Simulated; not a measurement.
Starting cell, InI (space group Cmcm):

```
InI
1.0
    2.43901    -6.44160     0.00000
    2.43901     6.44160     0.00000
    0.00000     0.00000     4.81725
In I
2 2
Direct
  0.39661   0.60339   0.75000
  0.60339   0.39661   0.25000
  0.14677   0.85323   0.75000
  0.85323   0.14677   0.25000
```

In this cell atom 2 (In, nearest neighbour I at 3.219 Å; its periodic images, 4.8 Å or more away, move with it) is moved by s along Cartesian x, unit vector (1.000, 0.000, 0.000); all other atoms and the cell stay fixed.

Computed with r2SCAN (plane waves to 500 eV, PAW, scalar-relativistic). k mesh 6×6×6 (Γ-centred), Fermi-Dirac smearing 0.05 eV. The energy includes the smearing's −TS. InI was relaxed with its symmetry unable to fall. Spin-orbit coupling is left out, though I is heavy. The zero of ΔE is the undisplaced structure.

Task: Predict the ΔE (meV/cell) at s (Å) = -0.320, -0.192, -0.128, 0.192, 0.256.

Result: 
```json
[
 {"s (Å)": "-0.320", "ΔE (meV/cell)": "18.5"},
 {"s (Å)": "-0.192", "ΔE (meV/cell)": "5.4"},
 {"s (Å)": "-0.128", "ΔE (meV/cell)": "2.2"},
 {"s (Å)": "0.192", "ΔE (meV/cell)": "5.4"},
 {"s (Å)": "0.256", "ΔE (meV/cell)": "10.6"}
]
```

(A displaced cell: forces are minus the slopes of the energy, force constants its curvatures, and phonons follow from these.)
